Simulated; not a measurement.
TeO$_{2}$ in space group Aea2 (No. 41; Te on 4a, O on 8b), PBE+D3(BJ) (plane waves, PAW), all energies at zero smearing, with the estimated change up to a 700 eV cutoff added, with one set of potentials and settings (totals compare only within such a set). Cell of 6 atoms (2 Te, 4 O): -16225.624 eV.

```json
[
 {"element": "Te", "reference phase": "P3_221, 3 atoms in the cell", "E (eV/atom)": "-6980.4930"},
 {"element": "O", "reference phase": "C2/m, 4 atoms in the cell, spin-polarised", "E (eV/atom)": "-565.0529"}
]
```

Formation energy per atom, worked out: (-16225.624 − 2×(-6980.4930) − 4×(-565.0529))/6 = -0.738 eV/atom (-71 kJ per mol of atoms), at 0 K, without zero-point energy or fitted corrections.

The start of the workflow was typed in or built on a structure type; neither database checked (COD, Materials Project) lists it. COD files the formula under space group No. 19, 61, 92, 136, so this cell is another polymorph or a model. Whether it is the stable phase at ambient conditions was not checked. Symmetry was held in the PBE+D3(BJ) relaxation; its stability against distortions is not shown here. The volume moved by -59 % from the start of the relaxation. The references are the lowest solids computed at this level, not always the standard phases (solids in place of the gases). Spin–orbit coupling is left out wherever it is not named.

Potentials: the earlier of the program's two PAW sets.
